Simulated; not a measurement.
WN, first-principles data

WN:
```xyz
4
Lattice="2.8227 0.0000 0.0000 -1.4114 2.4445 0.0000 0.0000 0.0000 5.7531" Properties=species:S:1:pos:R:3 pbc="T T T"
W      0.0000     0.0000     0.0000
W      0.0000     0.0000     2.8765
N      0.0000     1.6297     1.4383
N      1.4114     0.8148     4.3148
```

Space group P6_3/mmc (No. 194), NiAs type; conventional cell a = 2.823 Å, b = 2.823 Å, c = 5.753 Å, α = 90.00°, β = 90.00°, γ = 120.00°.

Method: PBEsol (plane waves, PAW). The cell and atoms are relaxed at this level. Other levels are named where they apply.

**Cell and energy**

Volume per atom: 9.92 Å³
Density: 16.55 g/cm³
Formation energy from the elements (no fitted shifts): -0.38 eV/atom

**Electronic structure**

Electronic character: metallic (no gap)
Density of states at the Fermi level: 0.39 states/eV per atom (mean over ±0.08 eV)

**Magnetism**

- Magnetic order: non-magnetic (starting moments vanished)

**Mechanics**

* **Elastic constants (relaxed ions, GPa)**: C11 = 674, C12 = 260, C13 = 257, C33 = 819, C44 = 305
* **Mechanical stability**: stable (all eigenvalues of C positive)
* **Hill bulk and shear moduli**: 411 and 252 GPa
* **Young's modulus**: 628 GPa
* **Poisson's ratio**: 0.25
* **Debye temperature from the elastic constants**: 600 K

The start of the workflow was typed in or built on a structure type; neither database checked (COD, Materials Project) lists it. COD files the formula under space group No. 187, 225, so this cell is another polymorph or a model. Whether it is the stable phase at ambient conditions was not checked. Symmetry was held in the PBEsol relaxation; its stability against distortions is not shown here. The workflow began spin-polarised and lost its moments. As this level gives no gap, shear constants depend on the k-mesh and smearing (Fermi–Dirac, 0.1 eV here). On the denser mesh and wider smearing of the elastic run this cell carries a stress of 0.4 GPa. The references are the lowest solids computed at this level, not always the standard phases (solids in place of the gases). Spin–orbit coupling is left out wherever it is not named.

Potentials: the later of the program's two PAW sets.
